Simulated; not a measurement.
ZnO2 in space group Pa-3 (No. 205; Zn on 4a, O on 8c) at seven volumes, plane-wave PAW r²SCAN, atoms relaxed at each in a fixed cubic cell. One row is withheld.

```json
[
 {"V (Å³/atom)": "8.773", "P (GPa)": "19.22", "gap on the k-mesh (eV)": "3.06"},
 {"V (Å³/atom)": "9.062", "P (GPa)": "11.72", "gap on the k-mesh (eV)": "3.01"},
 {"V (Å³/atom)": "9.352", "P (GPa)": "5.37", "gap on the k-mesh (eV)": "2.96"},
 {"V (Å³/atom)": "9.641", "P (GPa)": "0.00", "gap on the k-mesh (eV)": "2.90"},
 {"V (Å³/atom)": "9.930", "P (GPa)": "-4.53", "gap on the k-mesh (eV)": "2.83"},
 {"V (Å³/atom)": "10.219", "P (GPa)": "?", "gap on the k-mesh (eV)": "?"},
 {"V (Å³/atom)": "10.508", "P (GPa)": "-11.60", "gap on the k-mesh (eV)": "2.68"}
]
```

Task: Fit the shown pressures and predict the withheld one.

Result: Third-order Birch–Murnaghan: P = (3/2)B₀(x^(7/2) − x^(5/2))[1 + (3/4)(B′ − 4)(x − 1)] with x = (V₀/V)^(2/3). Least squares on the six rows gives V₀ = 9.641 Å³/atom, B₀ = 164.0 GPa, B′ = 4.57. At V = 10.219, x = 0.9619 and P = -8.36 GPa. The run itself gave -8.35 GPa.

Task: Do the same for the gap.

Result: A parabola in y = ln(V/V₀) gives E_g = 2.90 + (-2.1)y + (-5)y² eV; at y = 0.0582 that is 2.76 eV. The run gave 2.76 eV.

The first step of the workflow began from a Materials Project structure, measured or hypothetical; the Crystallography Open Database copy checked does not list it. Whether it is the stable phase at ambient conditions was not checked. The cell was relaxed with r²SCAN under the symmetry of its start; its stability against distortions is not shown here.

Potentials: the later of the program's two PAW sets.
